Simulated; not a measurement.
Telling polymorphs of Li₃SbS₃ apart by S-33

The numbers come from a DFT calculation (r2SCAN, plane waves and PAW, scalar-relativistic, 500 eV cutoff). Q(S-33) = -69.40 mb, I = 3/2. The cells come from the Materials Project (computed, not necessarily observed phases), with the atoms as given. Forces reach 0.4 eV/Å in them. Spin–orbit coupling is left out.

Q: A calculated S-33 parameter set reads: |C_Q| = 19.5 MHz, η = 0.06. Which structure does it belong to?
A. R-3, 14 atoms in the cell run; S site: 4 Li at 2.48–2.49 Å, 1 Sb at 2.57 Å; also 1 Sb at 3.11 Å
B. P2_13, 28 atoms in the cell run; S site: 3 Li at 2.41–2.53 Å, 1 Sb at 2.47 Å; also 2 Li at 3.25–3.28 Å

A: B. Li3SbS3 in P2_13 gives |C_Q| = 19.5 MHz, η = 0.06; there S has 3 Li at 2.41–2.53 Å, 1 Sb at 2.47 Å; also 2 Li at 3.25–3.28 Å. Li3SbS3 in R-3 gives |C_Q| = 15.2 MHz, η = 0.37; there S has 4 Li at 2.48–2.49 Å, 1 Sb at 2.57 Å; also 1 Sb at 3.11 Å.

Of two timed runs behind this (inputs of 14 to 28 atoms), the shorter needed 53 s of wall time and the longer 3.6 min, on one thread of Arm Neoverse V1 or Intel Xeon 6975P-C (Granite Rapids). The hosts were shared, and the program was a development build.
